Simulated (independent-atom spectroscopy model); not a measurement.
# X-ray reflectivity of Nb / InSb / WS₂ / CuO / GaAs

Simulated: specular X-ray reflectivity by Parratt recursion with Névot-Croce roughness and Henke factors; no beam divergence or background; θ is the grazing angle of incidence, not 2θ. Photon energy 10000 eV; layers from the top.

```tsv
layer	density (g/cm³)	thickness (nm)	roughness of its top (nm)
Nb	7.48	3.4	0.72
InSb	5.52	51	0.34
WS₂	7.27	40.7	0.52
CuO	5.66	3.05	1
GaAs	5.32	substrate	0.53
```

(θ (°), log₁₀ R): (0.060, -0.01), (0.070, -0.01), (0.080, -0.01), (0.090, -0.01), (0.100, -0.02), (0.110, -0.02), (0.120, -0.02), (0.130, -0.02), (0.140, -0.03), (0.150, -0.03), (0.160, -0.03), (0.170, -0.04), (0.180, -0.04), (0.190, -0.05), (0.200, -0.05), (0.210, -0.06), (0.220, -0.07), (0.230, -0.09), (0.240, -0.12), (0.250, -0.20), (0.260, -0.33), (0.270, -0.52), (0.280, -0.54), (0.290, -0.67), (0.300, -0.89), (0.310, -0.81), (0.320, -0.90), (0.330, -0.98), (0.340, -1.17), (0.350, -1.11), (0.360, -1.09), (0.370, -1.25), (0.380, -1.29), (0.390, -1.43), (0.400, -1.38), (0.410, -1.32), (0.420, -1.48), (0.430, -1.57), (0.440, -1.60), (0.450, -1.67), (0.460, -1.59), (0.470, -1.60), (0.480, -1.79), (0.490, -1.86), (0.500, -1.83), (0.510, -1.88), (0.520, -1.85), (0.530, -1.86), (0.540, -2.04), (0.550, -2.14)

The reflectivity stays below one half from 0.26° on. Away from its ends the grid shows 6 minima deeper than 0.02 in log₁₀ R, and log₁₀ R is -2.1 at 0.55°. Above the critical angle this step would barely resolve the fastest fringes.
